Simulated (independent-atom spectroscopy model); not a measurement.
Simulated: specular X-ray reflectivity by Parratt recursion with Névot-Croce roughness and Henke factors; no beam divergence or background; θ is the grazing angle of incidence, not 2θ. Photon energy 10000 eV (λ = 1.2398 Å).

Question: A film of ZnSe lies on SiC (density 3.21 g/cm³, roughness 0.3 nm). What thickness, density and surface roughness give this curve?

| θ (°) | log₁₀ R |
| --- | --- |
| 0.08 | -0.02 |
| 0.11 | -0.03 |
| 0.14 | -0.05 |
| 0.17 | -0.07 |
| 0.2 | -0.10 |
| 0.23 | -0.24 |
| 0.26 | -0.69 |
| 0.29 | -1.32 |
| 0.32 | -1.30 |
| 0.35 | -1.54 |
| 0.38 | -2.00 |
| 0.41 | -2.10 |
| 0.44 | -2.02 |
| 0.47 | -2.17 |
| 0.5 | -2.53 |
| 0.53 | -2.73 |
| 0.56 | -2.60 |
| 0.59 | -2.60 |
| 0.62 | -2.82 |
| 0.65 | -3.15 |
| 0.68 | -3.17 |
| 0.71 | -3.03 |
| 0.74 | -3.07 |
| 0.77 | -3.31 |
| 0.8 | -3.61 |
| 0.83 | -3.53 |
| 0.86 | -3.40 |
| 0.89 | -3.46 |
| 0.92 | -3.72 |
| 0.95 | -3.98 |
| 0.98 | -3.86 |
| 1.01 | -3.73 |
| 1.04 | -3.80 |
| 1.07 | -4.07 |
| 1.1 | -4.31 |
| 1.13 | -4.16 |
| 1.16 | -4.03 |
| 1.19 | -4.10 |
| 1.22 | -4.38 |
| 1.25 | -4.62 |
| 1.28 | -4.45 |
| 1.31 | -4.31 |
| 1.34 | -4.38 |
| 1.37 | -4.66 |
| 1.4 | -4.90 |
| 1.43 | -4.73 |
| 1.46 | -4.58 |
| 1.49 | -4.64 |
| 1.52 | -4.92 |
| 1.55 | -5.18 |
| 1.58 | -4.99 |
| 1.61 | -4.83 |
| 1.64 | -4.89 |
| 1.67 | -5.18 |
| 1.7 | -5.46 |
| 1.73 | -5.26 |
| 1.76 | -5.09 |
| 1.79 | -5.14 |
| 1.82 | -5.42 |
| 1.85 | -5.73 |

Answer: The curve was made with thickness 23.3 nm, density 4.98 g/cm³ and roughness 0.38 nm. In a fit the fringe spacing fixes the thickness, the fringe contrast, and the critical angle where the film's is the higher one, the density, and the decay at high angle the roughness. Three successive clear minima on this grid, from 1.4° to 1.7°, give λ/(2Δsin θ) ≈ 24 nm without a refraction correction.
